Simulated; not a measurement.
Crystals of one structure type (wurtzite) and one family of elements, relaxed and computed with PBEsol (plane waves, PAW).

```tsv
crystal	K_Hill (GPa)	G_Hill (GPa)
InP	66.7	31.8
GaAs	69.3	42.6
AlAs	72.2	38.1
AlP	86.9	44.0
BAs	141	?
GaN	189	107
BN	385	389
```

Q: Fit a straight line to ln G against ln K and predict the withheld value.

A: Least squares on the 6 shown rows: ln G = 1.32 × ln K + (-2.031), with a scatter of 14 %. For BAs this gives 90.1. The run itself gave 131, outside the scatter: the line misses something about this case.

Not the usual ambient phase: InP, wurtzite; GaAs, wurtzite; AlAs, wurtzite; AlP, wurtzite; BAs, wurtzite; BN, wurtzite. All cells were relaxed under the symmetry of their starts (and spin orders); stability against distortions was not tested throughout. Scalar-relativistic: spin–orbit coupling is off unless named, which matters more the heavier the elements.

Potentials: the later of the program's two PAW sets.
